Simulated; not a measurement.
**Question.** ZrTa (L1₀ or tetragonal B2, P4/mmm) is relaxed with the unnamed program at the PBEsol level (PAW). What lattice parameters of the conventional cell result?

**Answer.** a = 2.849 Å, c = 4.857 Å.

The start of the workflow was typed in or built on a structure type; neither database checked (COD, Materials Project) lists it. Whether it is the stable phase at ambient conditions was not checked. The PBEsol relaxation kept the symmetry of its start. At this level the phase is mechanically unstable. No spin polarisation was allowed. Its formation energy is positive at this level, so the cell may be metastable or incomplete. Axis ratios of metals converge slowly with the k-mesh, so a and c are less sure than the volume. Spin–orbit coupling is left out wherever it is not named.

Potentials: the earlier of the program's two PAW sets. The files were generated under PBE; for other functionals the program regenerates the frozen cores, and for LDA and PBEsol the local potential too.
